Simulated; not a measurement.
**Question.** MoN in space group P6_3mc (No. 186; Mo on 6c, Mo on 2a, N on 6c, N on 2b) is relaxed with the unnamed program at the PBEsol level (PAW). What lattice parameters of the conventional cell result?

**Answer.** a = 5.687 Å, c = 5.614 Å.

**Question.** Give the free coordinates with the occupied sites.

**Answer.** In one choice of origin and axes:

| atom | site | symmetry | x | y | z |
|---|---|---|---|---|---|
| Mo | 6c | .m. | 0.5104 | 0.0208 | 0.4925 |
| Mo | 2a | 3m. | 0.0000 | 0.0000 | 0.4857 |
| N | 6c | .m. | 0.1666 | 0.3332 | 0.2471 |
| N | 2b | 3m. | 0.6667 | 0.3333 | 0.2224 |

**Question.** Is it a metal or does it have a gap at this level?

**Answer.** No gap at this level.

The first step of the workflow began from a Materials Project structure, measured or hypothetical; the Crystallography Open Database files this formula in space group No. 186, but the cells were not matched. Its standing as an ambient phase is unchecked. The cell was relaxed with PBEsol under the symmetry of its start; whether a distortion lowers the energy is not shown. The run is not spin-polarised. Scalar-relativistic: spin–orbit coupling is off unless named, which matters more the heavier the elements.

Potentials: the earlier of the program's two PAW sets. The files were generated under PBE; for other functionals the program regenerates the frozen cores, and for LDA and PBEsol the local potential too.
